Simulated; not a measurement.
Input and command of a plane-wave DFT calculation:

```yaml
crystal:
  lattice:
    - [5.8758572899, -2.7490163408, 0.012270865]
    - [5.8758572899, 2.7490163408, 0.012270865]
    - [-5.7057103836, 0.0, 7.7137981763]
  atoms:
    - { symbol: Zn, position: [0.9300274231, 0.0699725769, 0.25] }
    - { symbol: Zn, position: [0.0699725769, 0.9300274231, 0.75] }
    - { symbol: H, position: [0.6868099763, 0.9916514598, 0.3558564998] }
    - { symbol: H, position: [0.3131900237, 0.0083485402, 0.6441435002] }
    - { symbol: H, position: [0.6213210764, 0.8526852989, 0.1499560546] }
    - { symbol: H, position: [0.3786789236, 0.1473147011, 0.8500439454] }
    - { symbol: C, position: [0.3772457279, 0.5200414102, 0.1489583357] }
    - { symbol: C, position: [0.4799585898, 0.6227542721, 0.3510416643] }
    - { symbol: C, position: [0.6227542721, 0.4799585898, 0.8510416643] }
    - { symbol: C, position: [0.5200414102, 0.3772457279, 0.6489583357] }
    - { symbol: O, position: [0.135614153, 0.6862637774, 0.07454579] }
    - { symbol: O, position: [0.3137362226, 0.864385847, 0.42545421] }
    - { symbol: O, position: [0.864385847, 0.3137362226, 0.92545421] }
    - { symbol: O, position: [0.6862637774, 0.135614153, 0.57454579] }
    - { symbol: O, position: [0.5433599187, 0.2775322342, 0.0738811926] }
    - { symbol: O, position: [0.7224677658, 0.4566400813, 0.4261188074] }
    - { symbol: O, position: [0.4566400813, 0.7224677658, 0.9261188074] }
    - { symbol: O, position: [0.2775322342, 0.5433599187, 0.5738811926] }
    - { symbol: O, position: [0.767015833, 0.8820621237, 0.2589320007] }
    - { symbol: O, position: [0.232984167, 0.1179378763, 0.7410679993] }
basis:
  ecutwfc: 420
kpoints:
  mp_grid: { grid: [4, 4, 4] }
hamiltonian:
  xc: pbe
  dispersion: d3bj
scf:
  occupations: { method: gaussian, width: 0.02 }
output:
  forces: true
  stress: true
  eigenvalues: true
```

```bash
dft run input.yaml --threads 4 --pin off --max-ram 9216MiB --backend cpu --events-out ev --progress --plain --runs-dir out
```

Processor: Intel(R) Xeon(R) Processor @ 2.50GHz (Skylake/Cascade Lake), 4 threads, on a host shared with other jobs.

Q: How long does it run, and how much memory does it take?

A: About 23 s on 4 threads of Intel(R) Xeon(R) Processor @ 2.50GHz (Skylake/Cascade Lake), on a shared host, peak memory 1.1 GiB. 
